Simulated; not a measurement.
SrF$_{2}$ (fluorite, Fm-3m) under volume change, plane-wave PAW LDA, scaled uniformly.

| V (Å³/atom) | E − E(relaxed) (meV/atom) | P (GPa) | gap on the k-mesh (eV) |
|---|---|---|---|
| 13.773 | 39.0 | 10.04 | 7.50 |
| 14.227 | 16.4 | 6.11 | 7.33 |
| 14.681 | 3.9 | 2.79 | 7.15 |
| 15.135 | 0.0 | 0.01 | 6.98 |
| 15.589 | 3.5 | -2.35 | 6.81 |
| 16.043 | 12.9 | -4.34 | 6.65 |
| 16.497 | 27.8 | -6.01 | 6.50 |

Task: What does a third-order Birch–Murnaghan fit give for V₀, B₀ and B′?

Result: V₀ = 15.14 Å³/atom, B₀ = 85.3 GPa, B′ = 4.7.

Task: How does the gap respond to pressure near equilibrium?

Result: dE_g/d ln V ≈ -5.6 eV, so dE_g/dP = −(dE_g/d ln V)/B₀ ≈ 65 meV/GPa (for the gap sampled on this mesh).

The LDA relaxation kept the symmetry of its start; phonons on a q-mesh show no instability. Scalar-relativistic: spin–orbit coupling is off unless named, which matters more the heavier the elements.

Potentials: the later of the program's two PAW sets.
